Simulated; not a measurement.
**RaIn in the CsCl-type structure**

The computed numbers are results of PBE, scalar-relativistic (no spin polarisation) in a plane-wave PAW code at 600 eV, 8×8×8 k-mesh, Gaussian smearing of 0.05 eV. The datasets are the program's generated set soft_2.

```cif
data_structure
_symmetry_space_group_name_H-M 'P 1'
_symmetry_Int_Tables_number 1
_cell_length_a 4.3972
_cell_length_b 4.3972
_cell_length_c 4.3972
_cell_angle_alpha 90.000
_cell_angle_beta 90.000
_cell_angle_gamma 90.000
_cell_volume 85.02
loop_
_atom_site_label
_atom_site_type_symbol
_atom_site_fract_x
_atom_site_fract_y
_atom_site_fract_z
_atom_site_occupancy
Ra1 Ra 0.00000 0.00000 0.00000 1
In1 In 0.50000 0.50000 0.50000 1
```

The cell came from substitution into a structure type; no database entry of this phase was matched, which doesn't show that none exists.

Path: Γ–X–M–Γ–R–X | R–M, with Γ = (0.000, 0.000, 0.000), X = (0.000, 0.500, 0.000), M = (0.500, 0.500, 0.000), R = (0.500, 0.500, 0.500) in reciprocal vectors of the calculation's cell.

Bands as a text map, energy in eV from the Fermi level (dashes), each leg drawn with the same width:
```
  4.86 |  * * *  ****   *   * ***   *       **       
  4.57 |     *   ***       *         *   **  **      
  4.29 | *    * *   *      ** *    * **        *   * 
  4.00 |       *  *  ******          *     *    *   *
  3.71 |*    *     * *   **  *    **  ***     *  *   
  3.43 |            *   * *      *       *        *  
  3.14 |             ***                           **
  2.86 |    *         *    *     **   **       *    *
  2.57 |             *          *       *          * 
  2.29 |** *           *    ****       **            
  2.00 | **         *   **  *                   *    
  1.71 |   *      **    *****            *        *  
  1.43 |    * ***** *      *  *         ****     *   
  1.14 |    ******     *                  **         
  0.86 |  **    *    *                 *  *      **  
  0.57 |**       *    *    *****                   **
  0.29 |  *       **     **    *         *      *    
  0.00 |------------*****--*----***----------------**
 -0.29 |                              * *         *  
 -0.57 |   *         * *  *      *             * *   
 -0.86 |            *              *   *        *    
 -1.14 |    *           **        *  ***      **     
 -1.43 |           *               ***  *   ***      
 -1.71 |     *                                       
 -2.00 |          *                      *           
 -2.29 |      *  *                        *          
 -2.57 |       **                          *         
 -2.86 |                                             
        Γ      X      M      Γ      R      XR       M
```

(1) By these bands, is it a metal or an insulator, and if it has a gap, where are the band edges on this path?

Answer:

(1) A metal: bands cross the Fermi level.

With 33 valence electrons in the calculation's cell and no magnetic order, the bands, two electrons each, can't all be full or empty: band theory demands a metal.

No spin–orbit coupling, a notable omission for heavy elements.

Timing: the PBE single point behind this (2 atoms in its input) took 29 s of wall time on 2 threads (processor not recorded). The program was a development build.
